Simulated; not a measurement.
### Question
SiS₂ in space group Ibam (No. 72; S on 8j, Si on 4a) is relaxed with the unnamed program at the r²SCAN+D4 level (PAW). What lattice parameters of the conventional cell result?

### Answer
a = 5.542 Å, b = 9.648 Å, c = 5.523 Å.

### Question
Give the free coordinates with the occupied sites.

### Answer
In one choice of origin and axes:

```csv
atom,site,symmetry,x,y,z
S,8j,..m,0.2098,0.1174,0.0000
Si,4a,222,0.0000,0.0000,0.2500
```

### Question
Is it a metal or does it have a gap at this level?

### Answer
A gap of 3.16 eV, indirect.

Symmetry was held in the r²SCAN+D4 relaxation.

Potentials: the later of the program's two PAW sets.
